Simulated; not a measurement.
**CsCl-type PaSb**

Level of theory: DFT, PBEsol, scalar-relativistic, collinear spin; plane waves to 420 eV with PAW datasets, Γ-centred 8×8×8 mesh, 0.05 eV Gaussian smearing. The datasets are the program's generated set soft_2.

```
Pa Sb
1.0
     3.66539    0.00000    0.00000
     0.00000    3.66539    0.00000
     0.00000    0.00000    3.66539
Pa Sb
1 1
Cartesian
  0.0000 0.0000 0.0000
  1.8327 1.8327 1.8327
```

This is a trial structure: such lanthanide and actinide compounds mostly take the rock-salt structure.

Magnetic state: non-magnetic, site spin moments none.

The cell above was scaled in volume, its shape and atoms being fixed by the lattice's symmetry. Energies are counted from the cell above.

```
V (Å³/atom)  ΔE (meV/atom)  P from the stress (GPa)
     23.638          14.81                     5.00
     24.130           3.63                     2.39
     24.622           0.00                     0.05
     25.115           3.19                    -2.06
     25.607          12.53                    -3.94
```

Question: Do the energies and the pressures agree? Compare −ΔE/ΔV between neighbouring points (1 meV/Å³ = 0.1602 GPa) with the mean of their pressures.

Answer: 
```json
{"interval (Å³/atom)": "23.64 to 24.13", "−ΔE/ΔV (GPa)": "3.6", "mean P (GPa)": "3.7"}
{"interval (Å³/atom)": "24.13 to 24.62", "−ΔE/ΔV (GPa)": "1.2", "mean P (GPa)": "1.2"}
{"interval (Å³/atom)": "24.62 to 25.11", "−ΔE/ΔV (GPa)": "-1.0", "mean P (GPa)": "-1.0"}
{"interval (Å³/atom)": "25.11 to 25.61", "−ΔE/ΔV (GPa)": "-3.0", "mean P (GPa)": "-3.0"}
```
They differ by 0.05 GPa at most.

Question: What do the two routes give for V0, B0 and B0′?

Answer: A third-order Birch–Murnaghan fit of the energies: V0 = 24.63 Å³/atom, B0 = 111 GPa, B0′ = 4.1. A polynomial of P in ln V, with B = −dP/d ln V at P = 0: V0 = 24.63 Å³/atom, B0 = 111 GPa, B0′ = 4.4.

B0·V0 = 110.7 GPa × 24.63 Å³ = 17.01 eV/atom sets the scale: near the minimum ΔE ≈ ½ B0 V0 x², with x = V/V0 − 1, and a pressure of 1.1 GPa squeezes the volume by about 1 %. At the ends of the curve: x = −4.0 % predicts 13.8 meV/atom and the run gives 14.8; x = +4.0 % predicts 13.4 meV/atom and the run gives 12.5. The lopsidedness is anharmonic: atoms resist being pushed together more than being pulled apart.

Scalar-relativistic only: spin–orbit splittings of the heavy atoms' levels are missing. The starting moments died out; a magnetic state reached from other starts isn't excluded. The run is a metal.

Cost: 5 of the runs behind this (inputs of 2 atoms) needed 5.8 to 11 s of wall time each (median 6.7 s), on 4 threads of Arm Neoverse N1. Launch command: `dft run input.yaml --threads 4 --pin off --max-ram 4096MiB --backend cpu --events-out ev --progress --plain --runs-dir out`. The hosts were shared, so the times are rough. The program was a development build.
